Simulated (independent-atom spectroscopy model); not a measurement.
Calculated: specular X-ray reflectivity by Parratt recursion with Névot-Croce roughness and Henke factors; no beam divergence or background; θ is the grazing angle of incidence, not 2θ. Photon energy 8047.8 eV (λ = 1.5406 Å).

Q: A film of TiSi₂ lies on Al₂O₃ (density 3.95 g/cm³, roughness 0.72 nm). What thickness, density and surface roughness give this curve?

```tsv
θ (°)	log₁₀ R
0.07	-0.01
0.09	-0.02
0.11	-0.02
0.13	-0.02
0.15	-0.03
0.17	-0.03
0.19	-0.04
0.21	-0.05
0.23	-0.07
0.25	-0.10
0.27	-0.27
0.29	-0.69
0.31	-0.86
0.33	-1.17
0.35	-1.34
0.37	-1.36
0.39	-1.67
0.41	-1.72
0.43	-1.72
0.45	-1.96
0.47	-2.08
0.49	-2.02
0.51	-2.14
0.53	-2.36
0.55	-2.34
0.57	-2.32
0.59	-2.49
0.61	-2.64
0.63	-2.57
0.65	-2.59
0.67	-2.77
0.69	-2.86
0.71	-2.79
0.73	-2.83
0.75	-3.00
0.77	-3.06
0.79	-2.99
0.81	-3.03
0.83	-3.19
0.85	-3.24
0.87	-3.18
0.89	-3.22
0.91	-3.37
0.93	-3.41
0.95	-3.35
0.97	-3.38
0.99	-3.52
1.01	-3.57
1.03	-3.51
1.05	-3.53
1.07	-3.66
1.09	-3.71
1.11	-3.66
1.13	-3.67
1.15	-3.79
1.17	-3.85
1.19	-3.80
1.21	-3.81
1.23	-3.91
1.25	-3.98
```

A: The curve was made with thickness 52.4 nm, density 3.55 g/cm³ and roughness 0.24 nm. In a fit the fringe spacing fixes the thickness, the fringe contrast the density (the film is lighter than the substrate, whose critical angle can dominate), and the decay at high angle the roughness. Three successive clear minima on this grid, from 1.01° to 1.17°, give λ/(2Δsin θ) ≈ 55 nm without a refraction correction.
